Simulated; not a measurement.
Rb2TlSbCl6 in space group Fm-3m (No. 225; Rb on 8c, Tl on 4b, Sb on 4a, Cl on 24e) at seven volumes, plane-wave PAW r²SCAN, atoms relaxed in a fixed cubic cell at each. One row is withheld.

```json
[
 {"V (Å³/atom)": "32.453", "P (GPa)": "2.28", "gap on the k-mesh (eV)": "1.08"},
 {"V (Å³/atom)": "33.523", "P (GPa)": "?", "gap on the k-mesh (eV)": "?"},
 {"V (Å³/atom)": "34.593", "P (GPa)": "0.61", "gap on the k-mesh (eV)": "1.49"},
 {"V (Å³/atom)": "35.663", "P (GPa)": "0.00", "gap on the k-mesh (eV)": "1.68"},
 {"V (Å³/atom)": "36.733", "P (GPa)": "-0.52", "gap on the k-mesh (eV)": "1.84"},
 {"V (Å³/atom)": "37.803", "P (GPa)": "-0.94", "gap on the k-mesh (eV)": "1.99"},
 {"V (Å³/atom)": "38.873", "P (GPa)": "-1.27", "gap on the k-mesh (eV)": "2.13"}
]
```

Q: Fit the shown pressures and predict the withheld one.

A: P = (3/2)B₀(x^(7/2) − x^(5/2))[1 + (3/4)(B′ − 4)(x − 1)] with x = (V₀/V)^(2/3). Least squares on the six rows gives V₀ = 35.649 Å³/atom, B₀ = 18.7 GPa, B′ = 5.54. At V = 33.523, x = 1.0418 and P = 1.36 GPa. The run itself gave 1.36 GPa.

Q: Do the same for the gap.

A: A parabola in y = ln(V/V₀) gives E_g = 1.67 + (5.8)y + (-6)y² eV; at y = -0.0615 that is 1.30 eV. The run gave 1.29 eV.

The workflow started from a Materials Project entry (that database holds measured and hypothetical structures alike); the Crystallography Open Database copy checked does not list it. Whether it is the stable phase at ambient conditions was not checked. Symmetry was held in the r²SCAN relaxation; whether a distortion lowers the energy is not shown. Spin–orbit coupling is left out wherever it is not named.

Potentials: the later of the program's two PAW sets.
